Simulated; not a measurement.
Co:
```
Co
1.0
    2.46521     0.00000     0.00000
   -1.23261     2.13494     0.00000
    0.00000     0.00000     8.05069
Co
4
Direct
  0.00000   0.00000   0.00000
  0.00000   0.00000   0.50000
  0.33333   0.66667   0.25000
  0.66667   0.33333   0.75000
```
The run is spin-polarised.

This is the r²SCAN+D4-relaxed structure.

Problem. All from plane-wave PAW r²SCAN+D4, unless another level is named. Give the magnetic order.

Solution. ferromagnetic.

Space group P6_3/mmc (dhcp (α-La type)). The workflow started from a Materials Project entry (that database holds measured and hypothetical structures alike). Its sites differ from those of the usual phase in this space group: another stacking or structure type. The cell was relaxed with r²SCAN+D4 under the symmetry of its start; whether a distortion lowers the energy is not shown. Spin order of the final state: ferromagnetic, chosen from 5 collinear starts compared on coarse meshes (ties went to the first, and starts can fall back to one state), not a proven ground state. Other orbital occupations within this spin state were not tried. For itinerant 3d metals, meta-GGAs of the SCAN family and hybrids are commonly reported to give too large moments. The pairwise dispersion correction was not fitted to metals.

Potentials: the later of the program's two PAW sets.
